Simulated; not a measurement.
Cu Kα1 powder pattern (kinematic, no thermal factors).
```json
{"2θ (°)": "17.77", "relative intensity": "46"}
{"2θ (°)": "33.86", "relative intensity": "100"}
{"2θ (°)": "35.98", "relative intensity": "43"}
{"2θ (°)": "38.49", "relative intensity": "28"}
{"2θ (°)": "48.63", "relative intensity": "37"}
{"2θ (°)": "50.24", "relative intensity": "67"}
{"2θ (°)": "52.18", "relative intensity": "12"}
{"2θ (°)": "55.21", "relative intensity": "3"}
{"2θ (°)": "61.97", "relative intensity": "36"}
{"2θ (°)": "66.36", "relative intensity": "6"}
{"2θ (°)": "71.23", "relative intensity": "12"}
{"2θ (°)": "74.10", "relative intensity": "5"}
{"2θ (°)": "76.31", "relative intensity": "5"}
{"2θ (°)": "76.62", "relative intensity": "4"}
{"2θ (°)": "81.25", "relative intensity": "17"}
{"2θ (°)": "82.48", "relative intensity": "16"}
{"2θ (°)": "84.01", "relative intensity": "7"}
{"2θ (°)": "86.15", "relative intensity": "15"}
```

Its elements are Ga, Ir.

**Question.** Give the structure.

**Answer.** GaIr.
Space group P4/mmm (No. 123). a = 2.645 Å, b = 2.645 Å, c = 4.987 Å, α = 90.00°, β = 90.00°, γ = 90.00°
| atom | site | symmetry | x | y | z |
| --- | --- | --- | --- | --- | --- |
| Ga | 1b | 4/mmm | 0.0000 | 0.0000 | 0.5000 |
| Ir | 1a | 4/mmm | 0.0000 | 0.0000 | 0.0000 |

A pattern alone doesn't exclude other cells with like lines; this is the one computed.

Another cell of GaIr relaxed alike, in Pm-3m, lies 0.84 eV/atom lower, so this cell isn't the stable form at this level.

The cell was found from a structure generator's guess, not taken from experiment.

Run times: 3 of the runs behind this (inputs of 2 atoms) took 30 s to 7.8 min of wall time each, on one thread of Intel Xeon at 2.5 GHz (Skylake/Cascade Lake). Launch command: `dft run input.yaml --threads 1 --pin off --max-ram 2560MiB --backend cpu --events-out ev --progress --plain --runs-dir out`. The hosts were shared with other jobs. The program was a development build.
